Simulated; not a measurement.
MoPt (L1₀ or tetragonal B2) was relaxed and computed twice (plane waves, PAW), once with PBEsol and once with r²SCAN.

```
                                                                                          run 1                                               run 2
--------------------  -------------------------------------------------------------------------  --------------------------------------------------
cell                  a = 2.700 Å, b = 2.700 Å, c = 4.090 Å, α = 90.00°, β = 90.00°, γ = 90.00°  a = b = 2.7106 Å, c = 4.1254 Å, α = β = γ = 90.00°
ΔH_f (eV/atom)                                                                            -0.29                                               -0.27
B₀ by P(V) fit (GPa)                                                                        301                                                 292
```

### Question
Which run used which functional?

### Answer
Run 1 is PBEsol, run 2 is r²SCAN.

Typed or built starts, not in the databases checked: MoPt, L1₀ or tetragonal B2. All cells were relaxed under the symmetry of their starts (and spin orders); stability against distortions was not tested throughout. Named crystals with no word on spin ran without spin polarisation. Spin–orbit coupling is left out wherever it is not named.

Potentials: the earlier of the program's two PAW sets. The files were generated under PBE; for other functionals the program regenerates the frozen cores, and for LDA and PBEsol the local potential too.

The program is a plane-wave DFT code.

Formation energies count from the lowest solids of the elements computed at the same level, not from gases.
